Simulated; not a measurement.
## (Te,Se) mixing in the structure of Te

Method: DFT PBE, scalar-relativistic, plane waves, PAW. Run with 420 eV cutoff, 8×8×6 k-mesh, Gaussian smearing of 0.10 eV, no spin polarisation.

The relaxed crystal:

```
CELL_PARAMETERS angstrom
-4.44176 2.63309 -1.85707
-4.44143 -2.62881 1.86231
-2.22585 3.96714 5.60823
ATOMIC_POSITIONS crystal
Te 0.16667 0.66667 0.33333
Te 0.33333 0.83333 0.66667
Te 0.50000 0.00000 0.00000
Te 0.66667 0.16667 0.33333
Te 0.83333 0.33333 0.66667
Te 0.00000 0.50000 0.00000
```

The mixing energy is per mixed site over the two end members in this structure and cell, which needn't be the stable phases, so a gain doesn't show that the mixture is stable. These are small ordered cells, not random alloys.

End members: Te at 32.76 Å³/atom and Se at 22.69 Å³/atom.

Task: Do Te and Se mix with a gain or a cost in energy here?

Result: Nearly ideally: -0.2 meV/site at x = 0.333 (sites 2 5).

Task: How well does Vegard's rule hold for the volume?

Result: The excess over the straight line is -0.11 % at x = 0.333.

Cost: 3 runs of about 16 core-minutes in all, on Intel Xeon 6975P-C (Granite Rapids) (shared hosts).